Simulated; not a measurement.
A distorted cell of CaO (rock salt):

```
CELL_PARAMETERS angstrom
      0.00000     4.70779     4.70779
      2.35390     0.00000     2.35390
      2.35390     2.35390     0.00000
ATOMIC_POSITIONS crystal
  Ca 0.00000 0.00000 0.00000
  Ca 0.50000 0.00000 0.00000
  O  0.26104 0.49264 0.49264
  O  0.73896 0.50736 0.50736
```

All values below come from LDA (plane waves to 420 eV, PAW, scalar-relativistic). k mesh 6×12×12 (Γ-centred), Fermi-Dirac smearing 0.05 eV. Stress and pressure are positive under compression. CaO was relaxed with its symmetry unable to fall. The relaxation of CaO began in Cmce and ended in this group.

Q: Predict the force on every atom, in eV/Å.

A: 
```json
[
 {"atom": "Ca1", "Fx": "0.000", "Fy": "0.000", "Fz": "0.000"},
 {"atom": "Ca2", "Fx": "0.000", "Fy": "0.000", "Fz": "0.000"},
 {"atom": "O3", "Fx": "0.481", "Fy": "-0.481", "Fz": "-0.481"},
 {"atom": "O4", "Fx": "-0.481", "Fy": "0.481", "Fz": "0.481"}
]
```

(For displaced atoms, the force is minus the slope of the energy, and its curvature is a force constant, which sets phonon frequencies.)
